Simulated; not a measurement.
An input:

Input:
```yaml
crystal:
  lattice:
    - [-1.6483862166, 1.6483862166, 5.8343476152]
    - [1.6483862166, -1.6483862166, 5.8343476152]
    - [1.6483862166, 1.6483862166, -5.8343476152]
  atoms:
    - { symbol: Zr, position: [0.6598860166, 0.6598860166, 0.0] }
    - { symbol: Zr, position: [0.3401139834, 0.3401139834, 0.0] }
    - { symbol: Au, position: [0.0, 0.0, 0.0] }
kpoints:
  mp_grid: { grid: [17, 17, 17] }
  band_path:
    path:
      - [[0.0, 0.0, 0.0], [0.0, 0.0, 0.5], [0.25, 0.25, 0.25], [0.0, 0.5, 0.0], [0.0, 0.0, 0.0], [0.5, 0.5, -0.5], [0.2699559936, 0.7300440064, -0.2699559936]]  # Γ-X-P-N-Γ-M-S
      - [[-0.2699559936, 0.2699559936, 0.2699559936], [0.0, 0.0, 0.0]]  # S_0-Γ
      - [[0.0, 0.0, 0.5], [-0.0399119871, 0.0399119871, 0.5]]  # X-R
      - [[0.5, 0.5, -0.0399119871], [0.5, 0.5, -0.5]]  # G-M
    npoints: 12
hamiltonian:
  xc: r2scan
  pseudopotentials: { kind: paw }
scf:
  n_extra_bands: 8
  convergence: { dr2_threshold: 0.0000000001 }
  occupations: { method: gaussian, width: 0.1 }
checkpoint: { write: metal.run }
output:
  forces: true
  stress: true
  eigenvalues: true
  cutoff_correction: 700 eV
  dos:
    e_range: [-15.0, 12.0]
    de: 0.05
    nscf_kmesh: { grid: [26, 26, 26] }
    projected: { site_lists: { cell: [Au, Zr] } }
```

**Question.** How many symmetry operations and irreducible k-points will the run report?

**Answer.** 16 operations, 405 of 4913 k-points.

**Question.** With a cutoff of 500 eV, how many plane waves at Γ?

**Answer.** 1625.

It took roughly 4 core-minutes on shared server cores.

Space group I4/mmm (MoSi2 or CaC2 type). The first step of the workflow began from a Materials Project structure, measured or hypothetical; the Crystallography Open Database files this formula in space group No. 139, but the cells were not matched. Its standing as an ambient phase is unchecked. Symmetry was held in the r²SCAN relaxation; whether a distortion lowers the energy is not shown. No spin polarisation was allowed. Spin–orbit coupling is left out wherever it is not named.

Potentials: the later of the program's two PAW sets.

The program is a plane-wave DFT code.
